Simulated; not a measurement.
ZnS and its competing phases

Theory: DFT PBE, scalar-relativistic, plane waves, PAW. Settings: cutoff 420 eV, Γ-centred meshes spaced at most about 0.3 Å⁻¹ (2π included), Gaussian smearing. No spin polarisation.

Energies over the elements count from the elements' standard structures at the same level, with no fitted energy shifts.

Temperature and zero-point effects are left out. No dispersion correction is applied, so the spacing and binding between layers, chains or molecules are poorly described (Cmmm), and this can change margins and order among such cells. The reference form of S is held partly by dispersion forces, which this level lacks.

The competitors are the elements and 3 reference phases of this chemical system (from databases or known types: ZnS, ZnS2, ZnS3), relaxed at the same level; other known phases may be missing.

The candidate was reached from: random cell.

```xyz
2
Lattice="3.6847 -3.8687 0.0000 3.6847 3.8687 0.0000 0.0000 0.0000 4.1742" Properties=species:S:1:pos:R:3 pbc="T T T"
Zn    3.6847    0.0000    2.0871
S     3.6847    0.0000    0.0000
```

Task: Is it stable, and against what?

Result: Not the lowest form: another structure of the same formula lies lower. Its formation energy is 0.084 eV/atom. The lowest competing phase at this composition is this:

```tsv
phase	space group	source	share of atoms	ΔE_f (eV/atom)
ZnS	F-43m (No. 216)	COD	1.0000	-0.822
```

The candidate lies 0.91 eV/atom above this phase. The candidate matches no cell in the subsets of the Crystallography Open Database and the Materials Project at hand. The margin is far too high for a likely synthesis.
